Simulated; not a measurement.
AlNi in space group Cmcm (No. 63; Al on 4c, Ni on 4c) at seven volumes, plane-wave PAW PBEsol, shape and atoms relaxed at each. One row is withheld.

```json
[
 {"V (Å³/atom)": "11.094", "P (GPa)": "18.28"},
 {"V (Å³/atom)": "11.459", "P (GPa)": "11.16"},
 {"V (Å³/atom)": "11.825", "P (GPa)": "5.12"},
 {"V (Å³/atom)": "12.191", "P (GPa)": "0.00"},
 {"V (Å³/atom)": "12.556", "P (GPa)": "-4.34"},
 {"V (Å³/atom)": "12.922", "P (GPa)": "?"},
 {"V (Å³/atom)": "13.288", "P (GPa)": "-11.10"}
]
```

Question: Fit the shown pressures and predict the withheld one.

Answer: P = (3/2)B₀(x^(7/2) − x^(5/2))[1 + (3/4)(B′ − 4)(x − 1)] with x = (V₀/V)^(2/3). Least squares on the six rows gives V₀ = 12.191 Å³/atom, B₀ = 157 GPa, B′ = 4.53. At V = 12.922, x = 0.9619 and P = -8.01 GPa. The run itself gave -8.01 GPa.

The start of the workflow was typed in or built on a structure type; neither database checked (COD, Materials Project) lists it. It is not the phase usual at ambient conditions (space group No. 221). Symmetry was held in the PBEsol relaxation; whether a distortion lowers the energy is not shown. The workflow began spin-polarised and lost its moments.

Potentials: the earlier of the program's two PAW sets. The files were generated under PBE; for other functionals the program regenerates the frozen cores, and for LDA and PBEsol the local potential too.
